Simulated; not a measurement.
This is a known allotrope of Hf, reached from a generated start. Known forms of Hf include space group No. 194.

One starting cell of Hf (a generated trial cell of Hf in the bcc structure type) was relaxed twice with the program (plane waves, PAW, scalar-relativistic): with r2SCAN at 500 eV and with PBE at 420 eV. The r2SCAN result:

```xyz
1
Lattice="-1.7695 1.7695 1.7695 1.7695 -1.7695 1.7695 1.7695 1.7695 -1.7695" Properties=species:S:1:pos:R:3 pbc="T T T"
Hf     0.0000     0.0000     0.0000
```

```csv
quantity,r2SCAN,PBE
space group,Im-3m,Im-3m
volume (Å³/atom),22.16,(withheld)
a (Å),3.539,(withheld)
"gap (eV, no spin-orbit coupling)",0.00,(withheld)
```

**Question.** Fill in the PBE column.

**Answer.** 
- volume (Å³/atom), PBE: 22.29
- a (Å), PBE: 3.546
- gap (eV, no spin-orbit coupling), PBE: 0.00

Both levels end in the same structure; PBE's volume is 0.6 % larger. Neither column is exact.

No spin polarisation in the result.

The run could not lose the symmetry of its start.

The program is an electronic-structure code.
